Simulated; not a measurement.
Ag$_{2}$S (anti-fluorite, Fm-3m) at seven volumes, plane-wave PAW PBE, scaled uniformly. One row is withheld.

```json
[
 {"V (Å³/atom)": "18.386", "P (GPa)": "?"},
 {"V (Å³/atom)": "18.992", "P (GPa)": "4.67"},
 {"V (Å³/atom)": "19.598", "P (GPa)": "2.12"},
 {"V (Å³/atom)": "20.204", "P (GPa)": "0.00"},
 {"V (Å³/atom)": "20.810", "P (GPa)": "-1.76"},
 {"V (Å³/atom)": "21.416", "P (GPa)": "-3.21"},
 {"V (Å³/atom)": "22.023", "P (GPa)": "-4.42"}
]
```

**Question.** Fit the shown pressures and predict the withheld one.

**Answer.** P = (3/2)B₀(x^(7/2) − x^(5/2))[1 + (3/4)(B′ − 4)(x − 1)] with x = (V₀/V)^(2/3). Least squares on the six rows gives V₀ = 20.204 Å³/atom, B₀ = 64.2 GPa, B′ = 5.23. At V = 18.386, x = 1.0649 and P = 7.75 GPa. The run itself gave 7.75 GPa.

The cell is a constructed one: a structure type filled with these elements; the Crystallography Open Database copy checked does not list it. COD files the formula under space group No. 4, 14, so this cell is another polymorph or a model. Its standing as an ambient phase is unchecked. The cell was relaxed with PBE under the symmetry of its start; whether a distortion lowers the energy is not shown. No spin polarisation was allowed.

Potentials: the later of the program's two PAW sets.
